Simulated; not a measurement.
Sc$_{2}$C:
```xyz
3
Lattice="1.6495 0.9523 5.4909 -1.6495 0.9523 5.4909 0.0000 -1.9047 5.4909" Properties=species:S:1:pos:R:3 pbc="T T T"
Sc     0.0000     0.0000    12.2044
Sc     0.0000     0.0000     4.2683
C      0.0000     0.0000     0.0000
```

Relaxed with PBEsol.

Q: Which orbitals make up the states near the Fermi level in PBEsol (plane waves, PAW)?

A: Within 0.5 eV of the Fermi level: Sc 3d 76 %, Sc 4s 11 %, C 2p 6 %, outside the projected shells 6 %. Projections are on Löwdin-orthogonalised atomic valence shells; empty p or d shells of many metals are not among them.

Q: Tabulate the density of states.

A: States/eV per cell of 3 atoms, in 0.25 eV bins, energy from the Fermi level.

```csv
E (eV),total,Sc 3d,C 2p,Sc 4s
-7.85,0.00,0.00,0.00,0.00
-7.60,0.00,0.00,0.00,0.00
-7.35,0.00,0.00,0.00,0.00
-7.10,0.00,0.00,0.00,0.00
-6.85,0.00,0.00,0.00,0.00
-6.60,0.00,0.00,0.00,0.00
-6.35,0.00,0.00,0.00,0.00
-6.10,0.00,0.00,0.00,0.00
-5.85,0.00,0.00,0.00,0.00
-5.60,0.00,0.00,0.00,0.00
-5.35,0.00,0.00,0.00,0.00
-5.10,0.00,0.00,0.00,0.00
-4.85,0.00,0.00,0.00,0.00
-4.60,0.00,0.00,0.00,0.00
-4.35,0.08,0.01,0.03,0.04
-4.10,0.20,0.03,0.06,0.09
-3.85,0.30,0.06,0.10,0.13
-3.60,0.99,0.29,0.42,0.23
-3.35,2.44,0.76,1.11,0.46
-3.10,2.78,0.85,1.34,0.46
-2.85,1.22,0.37,0.62,0.17
-2.60,1.03,0.33,0.49,0.15
-2.35,2.27,0.72,1.17,0.26
-2.10,2.28,0.75,1.23,0.19
-1.85,4.10,1.33,2.49,0.09
-1.60,2.01,0.87,1.07,0.02
-1.35,4.19,1.87,2.25,0.02
-1.10,0.48,0.17,0.19,0.06
-0.85,1.02,0.39,0.24,0.26
-0.60,1.65,0.82,0.27,0.44
-0.35,2.22,1.37,0.24,0.46
-0.10,3.05,2.23,0.13,0.33
0.15,1.70,1.48,0.04,0.06
0.40,1.87,1.68,0.06,0.05
0.65,2.23,2.03,0.06,0.05
0.90,1.57,1.36,0.05,0.08
1.15,2.77,2.38,0.09,0.13
1.40,3.11,2.66,0.14,0.10
1.65,1.53,1.40,0.04,0.03
1.90,1.80,1.68,0.04,0.02
2.15,2.34,2.20,0.05,0.03
2.40,2.38,2.22,0.07,0.04
2.65,2.23,2.08,0.07,0.03
2.90,2.54,2.37,0.07,0.04
3.15,3.04,2.86,0.08,0.03
3.40,3.38,3.00,0.23,0.03
3.65,3.89,3.50,0.23,0.03
3.90,6.54,5.90,0.38,0.08
4.15,5.16,4.71,0.24,0.08
```

Space group R-3m. The start of the workflow was typed in or built on a structure type; neither database checked (COD, Materials Project) lists it. Whether it is the stable phase at ambient conditions was not checked. The cell was relaxed with PBEsol under the symmetry of its start; whether a distortion lowers the energy is not shown. No spin polarisation was allowed.

Potentials: the earlier of the program's two PAW sets. The files were generated under PBE; for other functionals the program regenerates the frozen cores, and for LDA and PBEsol the local potential too.
